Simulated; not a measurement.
Consider the following.

BN:
```
CELL_PARAMETERS angstrom
      2.49881     0.00000     0.00000
     -1.24941     2.16403     0.00000
      0.00000     0.00000     6.60091
ATOMIC_POSITIONS crystal
  B  0.33333 0.66667 0.25000
  B  0.66667 0.33333 0.75000
  N  0.33333 0.66667 0.75000
  N  0.66667 0.33333 0.25000
```

This is the r²SCAN+D4-relaxed structure.

**Question.** All from DFT-r²SCAN+D4 with PAW potentials, unless another level is named. Give the Bader charges.

**Answer.** B +2.31, N -2.31 e.

Space group P6_3/mmc. The r²SCAN+D4 relaxation kept the symmetry of its start.

Potentials: the later of the program's two PAW sets.
